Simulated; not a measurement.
**Si$_{2}$W: structures and their energies**

17 relaxations of Si2W ended in 11 distinct structures. These are PBEsol (plane waves to 420 eV, PAW, scalar-relativistic) values and carry that method's errors.

```tsv
#	space group	Pearson	type	E − E(lowest) (eV/atom)	V (Å³/atom)	runs ending here
1	I4/mmm	tI6	–	0.00	13.36	4
2	P6₂22	hP9	–	0.07	13.30	1
3	Fddd	oF24	–	0.12	13.33	1
4	Cmcm	oS12	–	0.28	13.59	1
5	I4/mmm	tI6	–	0.35	15.04	2
6	I4/mcm	tI12	AFLOW prototype A2B_tI12_140_h_a (C16, as in Al2Cu)	0.37	15.19	1
7	Cmcm	oS12	–	0.45	14.62	2
8	P-6m2	hP3	–	0.47	15.27	1
9	Pmc2₁	oP12	–	0.60	14.98	1
10	Fm-3m	cF12	–	0.92	16.55	2
11	Cmmm	oS12	–	0.96	16.26	1
```

I4/mmm, tI6 is the lowest among the structures calculated here.

```cif
data_Si4W2
_chemical_formula_sum 'W2 Si4'
_space_group_name_H-M_alt 'I4/mmm'
_space_group_IT_number 139
_space_group_name_Hall '-I 4 2'
_cell_length_a 3.20260
_cell_length_b 3.20260
_cell_length_c 7.81572
_cell_angle_alpha 90.000
_cell_angle_beta 90.000
_cell_angle_gamma 90.000
loop_
_atom_site_label
_atom_site_type_symbol
_atom_site_symmetry_multiplicity
_atom_site_Wyckoff_symbol
_atom_site_fract_x
_atom_site_fract_y
_atom_site_fract_z
_atom_site_occupancy
W1 W 2 a 0.00000 0.00000 0.00000 1
Si1 Si 4 e 0.00000 0.00000 0.33453 1
```
(The calculation used a cell of 3 atoms; values per cell refer to that cell.)

Probably no minimum, since a slightly shaken restart fell lower: Cmmm, oS12 (by 0.37 eV/atom, to Pmc2₁). 1 run with a doubtful electronic state, a coarser numerical grid, an end not at rest or a source that can't be used is left out. Each run could gain symmetry but not lose that of its start, so entries can be saddle points. From databases, or of a type measured for this composition: I4/mmm, tI6 (number 1 only); P6₂22, hP9; the others are generated cells (placed on structure types, drawn at random, substituted or restacked) that were not matched to a known phase here. Energies are at zero temperature and pressure, without zero-point motion. No spin polarisation in the result. Without spin-orbit coupling the bands of the heavy element are not split, so the gap can be far off. Gaps of cells over 8 atoms come from the SCF mesh and high-symmetry points alone.
